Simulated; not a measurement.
Data:

CdSiN$_{2}$:
```cif
data_CdN2Si
_chemical_formula_sum 'Cd1 Si1 N2'
_space_group_name_H-M_alt 'P 1'
_space_group_IT_number 1
_cell_length_a 6.14023
_cell_length_b 6.14023
_cell_length_c 6.14023
_cell_angle_alpha 27.108
_cell_angle_beta 27.108
_cell_angle_gamma 27.108
loop_
_space_group_symop_operation_xyz
  'x, y, z'
loop_
_atom_site_label
_atom_site_type_symbol
_atom_site_fract_x
_atom_site_fract_y
_atom_site_fract_z
_atom_site_occupancy
Cd1 Cd 0.50000 0.50000 0.50000 1
Si1 Si 0.00000 0.00000 0.00000 1
N1 N 0.61422 0.61422 0.61422 1
N2 N 0.38578 0.38578 0.38578 1
```

This is the LDA-relaxed structure.

Question: All from the unnamed program at the LDA level (PAW), unless another level is named. Predict the electronic character.

Answer: metallic (no gap).

Question: And the density of states at the Fermi level?

Answer: 0.08 states/eV per atom (mean over ±0.08 eV).

Question: Next, the formation energy from the elements (no fitted shifts)?

Answer: -0.43 eV/atom.

Space group R-3m. The start of the workflow was typed in or built on a structure type; neither database checked (COD, Materials Project) lists it. Its standing as an ambient phase is unchecked. The cell was relaxed with LDA under the symmetry of its start; its stability against distortions is not shown here. The volume moved by -46 % from the start of the relaxation. The references are the lowest solids computed at this level, not always the standard phases (solids in place of the gases). Scalar-relativistic: spin–orbit coupling is off unless named, which matters more the heavier the elements.

Potentials: the earlier of the program's two PAW sets. The files were generated under PBE; for other functionals the program regenerates the frozen cores, and for LDA and PBEsol the local potential too.
